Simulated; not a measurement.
A plane-wave DFT run (scalar-relativistic PAW potentials unless the input names others): input and command.

```yaml
crystal:
  lattice:
    - [2.5825240974, 0.0, 0.0]
    - [0.0, 2.5825240974, 0.0]
    - [0.0, 0.0, 3.7132986713]
  atoms:
    - { symbol: Mn, position: [0.0, 0.0, 0.0], spin: -1.49 }
    - { symbol: Mn, position: [0.5, 0.5, 0.5], spin: 1.6 }
    - { symbol: H, position: [0.5, 0.5, 0.0] }
basis:
  ecutwfc: 420
kpoints:
  mp_grid: { grid: [18, 17, 13] }
hamiltonian:
  xc: pbe
scf:
  occupations: { method: gaussian, width: 0.1 }
  max_iter: 100
output:
  forces: true
  eigenvalues: true
  stress: true
magnetization:
  spin_polarized: true
```

```bash
dft run input.yaml --threads 1 --pin off --max-ram 2560MiB --backend cpu --events-out ev --progress --plain --runs-dir out
```

Abridged log:
```
Warning: crystal.symmetry: narrowed to the stabiliser of the k-point mesh — unitary ops 16 → 8; excluded 8 operations that carry a point of the 18×17×13 mesh (shift [0, 0, 0]) off the mesh (the run samples exactly the mesh kpoints.mp_grid names, as under crystal.symmetry.detect: false, and its converged state has the mesh's symmetry, not the crystal's; ε∞, the Born charges and the force constants of a linear response (`dielectric:` by the response, `phonons.method: dfpt`) are averaged over those of the crystal's operations that the state keeps within a tolerance, where `mesh_tensors`, `unavera ...
Pseudopotentials: kind: paw
Pseudopotential: Mn, paw, valence charge 15, recommended cutoff 420 eV (normal)
Pseudopotential: H, paw, valence charge 1, recommended cutoff 420 eV (normal)
Functional definition: PBE
Crystal: 3 atoms, lattice volume = 24.766 Å³
Basis set: ecut = 420 eV, 497 PW (Γ), exchange–correlation on 36×36×50 points (8 copies of the dense FFT grid, shifted against one another)
Bands: 22, of which v1, the nominal top of the filled ones, is band 16 counted from 1 (15 counted from 0)
Symmetry: 8 space group operations
k-points: 630 of 3978
Initial density: superposition of atomic densities (chi_scale 0.1, normalization cell, long waves kept (reshape's long-wave potential 0.01 eV rms))
Starting moments: Σ|m| = 3.09 μB on 2 of 3 sites
Initial wavefunctions: pseudopotential atomic-orbital guess
Functional: x = pbe(κ = 0.804, μ = 0.21951497), c = pbe(β = 0.06672455)
SCF iter   1: F=—  HF=-7814.317425 eV  |F-HF|=—  |Δ(HF+E_count)|=         —  Δρ=9.32e-2 (↑8.90e-2 ↓9.32e-2) dr2=4.29e0  dr2_m=6.33e-1  M=0.079 μB ∫|m|=1.974 μB  β_m=0.30  ethr=3.10e-3  ⟨swp⟩=3.7  Hψ=97730  notcnv=0
Mixer restart at iter 1: flushing history
SCF iter   2: F=—  HF=-7812.287884 eV  |F-HF|=—  |Δ(HF+E_count)|=    2.03e0  Δρ=3.30e-2 (↑3.30e-2 ↓3.01e-2) dr2=5.15e-1  dr2_m=9.51e-2  M=0.074 μB ∫|m|=2.920 μB  β_m=0.33  ethr=3.10e-3  ⟨swp⟩=3.4  Hψ=58622  notcnv=0  defer=2020
SCF iter   3: F=—  HF=-7812.579843 eV  |F-HF|=—  |Δ(HF+E_count)|=   2.92e-1  Δρ=4.43e-2 (↑4.39e-2 ↓4.43e-2) dr2=7.46e-2  dr2_m=3.93e-1  M=0.139 μB ∫|m|=3.463 μB  β_m=0.53  ethr=1.66e-3  ⟨swp⟩=2.0  Hψ=41165  notcnv=0  defer=2023
SCF iter   4: F=—  HF=-7813.322423 eV  |F-HF|=—  |Δ(HF+E_count)|=   7.43e-1  Δρ=2.55e-2 (↑2.18e-2 ↓2.55e-2) dr2=3.11e-2  dr2_m=1.16e-1  M=0.161 μB ∫|m|=3.571 μB  β_m=0.80  ethr=2.41e-4  ⟨swp⟩=2.9  Hψ=60532  notcnv=0  defer=2058
SCF iter   5: F=—  HF=-7813.599797 eV  |F-HF|=—  |Δ(HF+E_count)|=   2.77e-1  Δρ=1.84e-2 (↑1.84e-2 ↓5.36e-3) dr2=9.15e-2  dr2_m=1.97e-2  M=0.183 μB ∫|m|=3.721 μB  β_m=0.68  ethr=1.00e-4  ⟨swp⟩=2.4  Hψ=50845  notcnv=0  defer=2058
SCF iter   6: F=—  HF=-7813.596912 eV  |F-HF|=—  |Δ(HF+E_count)|=   2.89e-3  Δρ=1.13e-2 (↑5.78e-3 ↓1.13e-2) dr2=6.95e-2  dr2_m=3.11e-3  M=0.164 μB ∫|m|=3.665 μB  β_m=0.52  ethr=1.00e-4  ⟨swp⟩=2.2  Hψ=57698  notcnv=0  defer=2084
SCF iter   7: F=—  HF=-7813.591997 eV  |F-HF|=—  |Δ(HF+E_count)|=   4.91e-3  Δρ=3.27e-3 (↑1.41e-3 ↓3.27e-3) dr2=2.28e-3  dr2_m=8.83e-4  M=0.168 μB ∫|m|=3.668 μB  β_m=0.71  ethr=1.00e-4  ⟨swp⟩=2.1  Hψ=41930  notcnv=0  defer=2088
SCF iter   8: F=—  HF=-7813.592029 eV  |F-HF|=—  |Δ(HF+E_count)|=   3.24e-5  Δρ=9.00e-4 (↑9.00e-4 ↓6.66e-4) dr2=3.52e-4  dr2_m=2.93e-5  M=0.170 μB ∫|m|=3.689 μB  β_m=0.80  ethr=7.36e-6  ⟨swp⟩=2.1  Hψ=40029  notcnv=0  defer=2087
SCF iter   9: F=—  HF=-7813.592186 eV  |F-HF|=—  |Δ(HF+E_count)|=   1.56e-4  Δρ=5.79e-4 (↑5.79e-4 ↓4.12e-4) dr2=8.59e-5  dr2_m=3.15e-5  M=0.170 μB ∫|m|=3.695 μB  β_m=0.74  ethr=1.13e-6  ⟨swp⟩=2.2  Hψ=35581  notcnv=0  defer=2087
SCF iter  10: F=—  HF=-7813.592221 eV  |F-HF|=—  |Δ(HF+E_count)|=   3.55e-5  Δρ=2.21e-4 (↑2.21e-4 ↓1.63e-4) dr2=2.99e-6  dr2_m=7.69e-6  M=0.170 μB ∫|m|=3.698 μB  β_m=0.87  ethr=2.77e-7  ⟨swp⟩=2.0  Hψ=35161  notcnv=0  defer=2087
SCF iter  11: F=—  HF=-7813.592225 eV  |F-HF|=—  |Δ(HF+E_count)|=   3.82e-6  Δρ=5.01e-5 (↑3.14e-5 ↓5.01e-5) dr2=3.82e-7  dr2_m=2.77e-7  M=0.170 μB ∫|m|=3.697 μB  β_m=0.81  ethr=9.65e-9  ⟨swp⟩=2.1  Hψ=43154  notcnv=0  defer=2087
SCF iter  12: F=—  HF=-7813.592225 eV  |F-HF|=—  |Δ(HF+E_count)|=   8.88e-8  Δρ=7.31e-6 (↑6.42e-6 ↓7.31e-6) dr2=5.78e-9  dr2_m=8.49e-9  M=0.170 μB ∫|m|=3.697 μB  β_m=0.90  ethr=1.23e-9  ⟨swp⟩=2.1  Hψ=38288  notcnv=0  defer=2087
SCF iter  13: F=-7813.592225 eV  HF=-7813.592225 eV  |F-HF|=1.79e-9  |Δ(HF+E_count)|=   2.59e-9  Δρ=1.98e-6 (↑1.06e-6 ↓1.98e-6) dr2=1.89e-9  dr2_m=8.31e-11  M=0.170 μB ∫|m|=3.697 μB  ethr=1.86e-11  ⟨swp⟩=6.4  Hψ=104490  notcnv=0
SCF 1 converged in 13 iterations: F = -7813.592225 eV  dr2 = 1.89e-9
SCF converged after 13 iterations
Magnetization: 0.1697 μB (15.5848 up, 15.4152 down)
Absolute magnetization: 3.6971 μB (∫|ρ↑−ρ↓|, with the PAW one-centre terms)
Spin contamination: 1.3027 ħ² per cell (⟨S²⟩ above its minimum at these occupations)
Per-site moments (μB) at R_I (Å): [(-1.41076619, 0.75327462), (1.56416045, 0.76586785), (-0.00042175, 0.75327462)]
Free energy (F): -7813.592225 eV
Harris-Foulkes:  -7813.592225 eV  (|F-HF|=1.79e-9)
Internal energy: -7813.584735 eV  (E = F + TS)
E sigma→0 (E₀):  -7813.588480 eV
Entropy (-TS):   -0.007491 eV (-2.497 meV/atom)
Fermi energy:    18.315929 eV
--- Forces (eV/Å), atoms counted from 1 ---
  atom   1  Mn     0.00000000     0.00000000     0.00000000
  atom   2  Mn     0.00000000     0.00000000     0.00000000
  atom   3  H      0.00000000     0.00000000     0.00000000
--- Stress (GPa, compression-positive) ---
        0.041650       0.000000       0.000000
        0.000000      -0.013506       0.000000
        0.000000       0.000000       0.008608
  P = ⅓ Tr σ = 0.0123 GPa (0.123 kbar)
```

One setting here is unusual or wrong in general: a mesh that breaks the symmetry (kpoints.mp_grid.grid: [18, 18, 12] → [18, 17, 13]). For this cell it did little harm to the result: the run converged in 13 SCF iterations with an energy at zero smearing 0.02 meV/atom above the reference's, pressure 0.01 GPa, largest force 0.000 eV/Å, no gap on the mesh. The program drops the symmetry operations that the mesh breaks, which leaves more k-points to solve, 630 here. A reference run on usual settings, whose relaxation ended at this geometry, converged, and the end of its own relaxation has pressure 0.01 GPa, largest force 0.000 eV/Å, no gap on the mesh.

It took 33 s on 1 thread of Intel(R) Xeon(R) 6975P-C (Granite Rapids) (shared host), peak memory 0.84 GiB.